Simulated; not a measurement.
Crystals of one space group, with the same sites and like axis ratios (P6_3/mmc), relaxed and computed with DFT-PBE with PAW potentials.

| crystal | a (Å) | V (Å³/atom) | ΔH_f (eV/atom) |
|---|---|---|---|
| AlCr2C | 2.840 | 11.09 | -0.18 |
| AlMo2C | [?] | [?] | [?] |
| AlRu2C | 2.904 | 12.20 | 0.06 |
| InMo2C | 3.126 | 14.84 | 0.00 |

Q: Fill in the missing entries.

A: 
- AlMo2C, a (Å): 3.025
- AlMo2C, V (Å³/atom): 13.35
- AlMo2C, ΔH_f (eV/atom): -0.17

Typed or built starts, not in the databases checked: AlMo2C, P6_3/mmc (Al on 2d, Mo on 4f, C on 2a); AlRu2C, P6_3/mmc (Al on 2d, Ru on 4f, C on 2a); InMo2C, P6_3/mmc (In on 2d, Mo on 4f, C on 2a). All cells were relaxed under the symmetry of their starts (and spin orders); stability against distortions was not tested throughout. Rows with no word on spin ran without spin polarisation. Spin–orbit coupling is left out wherever it is not named.

Potentials: the earlier of the program's two PAW sets.

Formation energies count from the lowest solids of the elements computed at the same level, not from gases.
